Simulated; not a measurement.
CdSe:
Space group Fm-3m (No. 225); a = b = c = 5.7373 Å, α = β = γ = 90.00°

```tsv
atom	site	symmetry	x	y	z
Se	4a	m-3m	0.0000	0.0000	0.0000
Cd	4b	m-3m	0.5000	0.5000	0.5000
```
(The calculation used a cell of 2 atoms; values per cell refer to that cell.)

Relaxed with PBE.

Problem. Which orbitals make up the states near the Fermi level in PBE (plane waves, PAW)?

Solution. Within 0.5 eV of the Fermi level: Se 4p 87 %, Cd 5s 6 %. Projections are on Löwdin-orthogonalised atomic valence shells; empty p or d shells of many metals are not among them.

Problem. Tabulate the density of states.

Solution. States/eV per cell of 2 atoms, in 0.25 eV bins, energy from the Fermi level.

```tsv
E (eV)	total	Cd 4d	Se 4p	Cd 5s
-7.85	24.28	23.90	0.30	0.03
-7.60	4.36	4.15	0.06	0.01
-7.35	1.18	1.05	0.02	0.00
-7.10	0.00	0.00	0.00	0.00
-6.85	0.00	0.00	0.00	0.00
-6.60	0.00	0.00	0.00	0.00
-6.35	0.00	0.00	0.00	0.00
-6.10	0.00	0.00	0.00	0.00
-5.85	0.00	0.00	0.00	0.00
-5.60	0.00	0.00	0.00	0.00
-5.35	0.00	0.00	0.00	0.00
-5.10	0.00	0.00	0.00	0.00
-4.85	0.30	0.02	0.17	0.10
-4.60	0.74	0.04	0.44	0.25
-4.35	1.07	0.05	0.65	0.34
-4.10	1.75	0.07	1.09	0.52
-3.85	2.13	0.07	1.51	0.45
-3.60	0.83	0.03	0.54	0.19
-3.35	0.49	0.02	0.32	0.12
-3.10	0.69	0.02	0.51	0.11
-2.85	0.84	0.02	0.67	0.11
-2.60	0.95	0.02	0.78	0.09
-2.35	1.08	0.02	0.92	0.08
-2.10	1.39	0.03	1.22	0.07
-1.85	1.51	0.03	1.35	0.05
-1.60	1.51	0.04	1.36	0.04
-1.35	1.53	0.04	1.38	0.03
-1.10	1.54	0.05	1.40	0.02
-0.85	1.58	0.05	1.45	0.02
-0.60	1.56	0.05	1.45	0.01
-0.35	1.43	0.06	1.32	0.01
-0.10	1.13	0.05	1.02	0.04
0.15	0.08	0.00	0.01	0.06
0.40	0.11	0.00	0.02	0.08
0.65	0.15	0.00	0.03	0.10
0.90	0.19	0.00	0.05	0.12
1.15	0.24	0.00	0.06	0.14
1.40	0.29	0.00	0.08	0.17
1.65	0.35	0.00	0.10	0.19
1.90	0.42	0.00	0.12	0.22
2.15	0.50	0.00	0.15	0.25
2.40	0.60	0.00	0.19	0.30
2.65	0.77	0.00	0.25	0.37
2.90	1.09	0.01	0.36	0.51
3.15	1.09	0.01	0.30	0.44
3.40	1.09	0.00	0.24	0.37
3.65	0.66	0.00	0.12	0.18
3.90	0.29	0.00	0.06	0.08
4.15	0.16	0.00	0.03	0.04
4.40	0.57	0.00	0.08	0.10
4.65	0.79	0.00	0.08	0.09
```

This is a known high-pressure phase of the composition, computed here at zero pressure and temperature. The PBE relaxation kept the symmetry of its start; of distortions, only those at the zone centre were tested. Scalar-relativistic: spin–orbit coupling is off unless named, which matters more the heavier the elements.

Potentials: the later of the program's two PAW sets.
